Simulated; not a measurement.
BiIO in space group P4/nmm (No. 129; Bi on 2c, I on 2c, O on 2a), r²SCAN+D4 in a plane-wave PAW code. The conduction-band minimum lies on the Γ–Z line, 68 % of the way from Γ, with 2 equivalent valleys. Second derivatives d²E/dk² of the lowest band at one valley (eV·Å²), along Cartesian directions:

| direction | d²E/dk² |
|---|---|
| [100] | 37.51 |
| [010] | 37.51 |
| [001] | 1.500 |
| [110] | 37.52 |
| [101] | 19.52 |
| [011] | 19.52 |

Problem. Find the principal effective masses, the density-of-states mass and the conductivity mass.

Solution. Off-diagonal terms follow from H_xy = H[110] − (H_xx + H_yy)/2, and m*/mₑ = 7.620 eV·Å² over each eigenvalue: 0.20, 0.20, 5.1. One valley's DOS mass (m₁m₂m₃)^(1/3) = 0.59, conductivity mass 3/(Σ 1/mᵢ) = 0.30 mₑ.

Problem. What effective density of states Nc follows at 300 K for parabolic valleys?

Solution. Nc = 2.509e19 × 2 × (0.59)^(3/2) ≈ 2.3e19 cm⁻³.

The first step of the workflow began from a Materials Project structure, measured or hypothetical; the Crystallography Open Database files this formula in space group No. 129, but the cells were not matched. Whether it is the stable phase at ambient conditions was not checked. The r²SCAN+D4 relaxation kept the symmetry of its start; its stability against distortions is not shown here. Scalar-relativistic: spin–orbit coupling is off unless named, which matters more the heavier the elements.

Potentials: the later of the program's two PAW sets.

Edges and masses are those of Kohn–Sham bands, whose gap is no quasiparticle gap.
